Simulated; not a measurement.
hypothetical YbSi2 (fluorite)

```yaml
crystal:
  lattice:
    - [0.00000, 3.21574, 3.21574]
    - [3.21574, 0.00000, 3.21574]
    - [3.21574, 3.21574, 0.00000]
  atoms:
    - { symbol: Yb, position: [0.00000, 0.00000, 0.00000] }
    - { symbol: Si, position: [0.25000, 0.25000, 0.25000] }
    - { symbol: Si, position: [0.75000, 0.75000, 0.75000] }
```

Grid over V/V₀ and (c/a)/(c/a)₀, subscript 0 meaning the relaxed cell; the conventional c axis lies along z; no internal relaxation.

The numbers are results of r2SCAN (plane waves to 500 eV, PAW, scalar-relativistic), not measurements. k mesh 13×13×13 (Γ-centred), Fermi-Dirac smearing 0.05 eV. Compression counts positive. With partly filled bands, the response to shear is sensitive to the k mesh, so small differences along c/a are uncertain. YbSi2 is run without spin polarisation. YbSi2 was placed on the fluorite prototype; in this space group it isn't among the measured cells at hand, so it is a hypothetical phase, unless it forms under other conditions. YbSi2 was relaxed with its symmetry unable to fall. The filling of the f shell was not checked against other fillings, so treat energies with care.

At one point of the scan the stress tensor (GPa) is:

```
    5.3      0.0      0.0
    0.0      5.3      0.0
    0.0      0.0      5.3
```

Problem. Which point is it?
A. V/V₀ = 0.920, (c/a)/(c/a)₀ = 1.080
B. V/V₀ = 0.920, (c/a)/(c/a)₀ = 1.000
C. V/V₀ = 0.960, (c/a)/(c/a)₀ = 1.000
D. V/V₀ = 0.960, (c/a)/(c/a)₀ = 1.080

Solution. B, V/V₀ = 0.920, (c/a)/(c/a)₀ = 1.000

(Under strain, the slope of the energy per volume gives the stress and its curvature an elastic modulus.)
